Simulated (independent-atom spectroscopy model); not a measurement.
X-ray reflectivity of Bi₂Se₃ / GaAs

Simulated: specular X-ray reflectivity by Parratt recursion with Névot-Croce roughness and Henke factors; no beam divergence or background; θ is the grazing angle of incidence, not 2θ. Photon energy 10000 eV; layers from the top.

```
 layer  density (g/cm³)  thickness (nm)  roughness of its top (nm)
Bi₂Se₃             6.28            8.07                        0.8
  GaAs             5.32       substrate                        0.1
```

(θ (°), log₁₀ R): (0.100, -0.02), (0.150, -0.04), (0.200, -0.07), (0.250, -0.38), (0.300, -0.97), (0.350, -1.37), (0.400, -1.77), (0.450, -2.17), (0.500, -2.53), (0.550, -2.78), (0.600, -2.92), (0.650, -3.01), (0.700, -3.14), (0.750, -3.31), (0.800, -3.55), (0.850, -3.86), (0.900, -4.20), (0.950, -4.45), (1.000, -4.51), (1.050, -4.48), (1.100, -4.50), (1.150, -4.60), (1.200, -4.80), (1.250, -5.11), (1.300, -5.59), (1.350, -6.42), (1.400, -6.45), (1.450, -5.94), (1.500, -5.74), (1.550, -5.72), (1.600, -5.82), (1.650, -6.02), (1.700, -6.33), (1.750, -6.72), (1.800, -6.91), (1.850, -6.77), (1.900, -6.61), (1.950, -6.55), (2.000, -6.56), (2.050, -6.64), (2.100, -6.74), (2.150, -6.86), (2.200, -6.94), (2.250, -6.98), (2.300, -6.99), (2.350, -7.00), (2.400, -7.02), (2.450, -7.06), (2.500, -7.11), (2.550, -7.15)

The reflectivity stays below one half from 0.25° on. Away from its ends the grid shows 3 minima deeper than 0.02 in log₁₀ R, and log₁₀ R is -7.2 at 2.55°.
